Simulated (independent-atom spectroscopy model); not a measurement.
X-ray reflectivity of AlN / InP / Al₂O₃ / Si

Simulated: specular X-ray reflectivity by Parratt recursion with Névot-Croce roughness and Henke factors; no beam divergence or background; θ is the grazing angle of incidence, not 2θ. Photon energy 8047.8 eV; layers from the top.

```csv
layer,density (g/cm³),thickness (nm),roughness of its top (nm)
AlN,3.23,1.66,0.55
InP,4.65,18.1,0.55
Al₂O₃,3.49,4.75,0.58
Si,2.33,substrate,0.74
```

(θ (°), log₁₀ R): (0.090, -0.02), (0.130, -0.02), (0.170, -0.04), (0.210, -0.06), (0.250, -0.10), (0.290, -0.26), (0.330, -0.83), (0.370, -1.33), (0.410, -1.44), (0.450, -1.79), (0.490, -1.99), (0.530, -2.10), (0.570, -2.42), (0.610, -2.68), (0.650, -2.57), (0.690, -2.59), (0.730, -2.95), (0.770, -3.54), (0.810, -3.26), (0.850, -3.07), (0.890, -3.24), (0.930, -3.81), (0.970, -4.22), (1.010, -3.74), (1.050, -3.68), (1.090, -3.96), (1.130, -4.54), (1.170, -4.55), (1.210, -4.33), (1.250, -4.42), (1.290, -4.68), (1.330, -4.83), (1.370, -4.86), (1.410, -5.04), (1.450, -5.20), (1.490, -5.04), (1.530, -4.97), (1.570, -5.19), (1.610, -5.74), (1.650, -5.58)

The reflectivity stays below one half from 0.33° on. Away from its ends the grid shows 6 minima deeper than 0.02 in log₁₀ R, and log₁₀ R is -5.6 at 1.65°.
